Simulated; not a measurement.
Input and command of a calculation (plane waves; scalar-relativistic PAW potentials unless the input names others):

```yaml
crystal:
  lattice:
    - [2.4363020388, 1.4065996379, 3.0179495308]
    - [-2.4363020388, 1.4065996379, 3.0179495308]
    - [0.0, -2.8131992758, 3.0179495308]
  atoms:
    - { symbol: Xx, position: [0.0, 0.0, 0.0] }
    - { symbol: Mg, position: [0.5, 0.5, 0.5] }
    - { symbol: H, position: [0.200603094, 0.200603094, 0.200603094] }
    - { symbol: H, position: [0.799396906, 0.799396906, 0.799396906] }
    - { symbol: O, position: [0.0, 0.0, 0.5] }
    - { symbol: O, position: [0.5, 0.0, 0.0] }
    - { symbol: O, position: [0.0, 0.5, 0.0] }
basis:
  ecutwfc: 420
kpoints:
  mp_grid: { grid: [12, 12, 12] }
hamiltonian:
  xc: pbe
scf:
  occupations: { method: gaussian, width: 0.02 }
  max_iter: 80
output:
  forces: true
  eigenvalues: true
  stress: true
relax:
  adjacent_minimum: "off"
  f_tol: 0.01
  max_steps: 80
  cell: { stress_tol: 0.05 }
```

```bash
dft run input.yaml --threads 1 --pin off --max-ram 2560MiB --backend cpu --events-out ev --progress --plain --runs-dir out
```

Problem. Will this input run?

Solution. The program refuses it, because of an unknown element (crystal.atoms[0].symbol: "Mg" → "Xx"). With the sound run's settings it is accepted.

Abridged log:
```
Error: YAML parse error: error: line 7 column 17: `Xx` is not an element symbol (H … Og, case-exact)
 --> <input>:7:17
  |
5 |     - [0.0, -2.8131992758, 3.0179495308]
6 |   atoms:
7 |     - { symbol: Xx, position: [0.0, 0.0, 0.0] }
  |                 ^ `Xx` is not an element symbol (H … Og, case-exact)
8 |     - { symbol: Mg, position: [0.5, 0.5, 0.5] }
9 |     - { symbol: H, position: [0.200603094, 0.200603094, 0.200603094] }
  |
```